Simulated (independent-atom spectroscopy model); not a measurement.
## X-ray reflectivity of Pd / Al₂O₃

Calculated: specular X-ray reflectivity by Parratt recursion with Névot-Croce roughness and Henke factors; no beam divergence or background; θ is the grazing angle of incidence, not 2θ. Photon energy 8047.8 eV; layers from the top.

```csv
layer,density (g/cm³),thickness (nm),roughness of its top (nm)
Pd,11.08,4.15,0.38
Al₂O₃,3.95,substrate,0.51
```

(θ (°), log₁₀ R): (0.100, -0.02), (0.150, -0.03), (0.200, -0.04), (0.250, -0.06), (0.300, -0.20), (0.350, -0.38), (0.400, -0.52), (0.450, -0.65), (0.500, -0.79), (0.550, -0.94), (0.600, -1.09), (0.650, -1.25), (0.700, -1.41), (0.750, -1.59), (0.800, -1.78), (0.850, -1.98), (0.900, -2.21), (0.950, -2.45), (1.000, -2.72), (1.050, -3.02), (1.100, -3.32), (1.150, -3.53), (1.200, -3.58), (1.250, -3.50), (1.300, -3.41), (1.350, -3.34), (1.400, -3.30), (1.450, -3.29), (1.500, -3.30), (1.550, -3.33), (1.600, -3.38), (1.650, -3.44), (1.700, -3.53), (1.750, -3.63), (1.800, -3.74), (1.850, -3.87), (1.900, -4.02), (1.950, -4.18), (2.000, -4.36), (2.050, -4.54), (2.100, -4.70), (2.150, -4.83), (2.200, -4.90), (2.250, -4.91), (2.300, -4.89), (2.350, -4.86), (2.400, -4.84), (2.450, -4.83), (2.500, -4.84), (2.550, -4.86)

The reflectivity stays below one half from 0.35° on. Away from its ends the grid shows 2 minima deeper than 0.02 in log₁₀ R, and log₁₀ R is -4.9 at 2.55°.
